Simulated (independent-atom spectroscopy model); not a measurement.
Simulated ion backscattering from a thin film (Rutherford cross sections with L'Ecuyer screening, mean atomic weights, no energy loss or resonances); ideal resolution, and atoms about as light as the ion give no peak. Conditions: 1.5 MeV ⁴He ions, scattering angle 170°.

**Question.** Which composition gives this spectrum?

| energy (keV) | relative intensity |
| --- | --- |
| 1128 | 62.3 |
| 1205 | 47.3 |
| 1360 | 100.0 |

In this model the signal per atom, relative to the largest, is 0.156 for the peak at 1128, 0.237 for the peak at 1205, 1.00 for the peak at 1360.

A. DyFe₆Ge₆
B. DyFe₄Ge₂
C. Dy₂FeGe₄
D. DyFeGe₂

**Answer.** B. Assignments: 1128 Fe, 1205 Ge, 1360 Dy. Intensity over signal per atom gives Fe 62.3/0.156 ≈ 400, Ge 47.3/0.237 ≈ 200, Dy 100.0/1.00 ≈ 100, in the ratio 4 : 2 : 1.
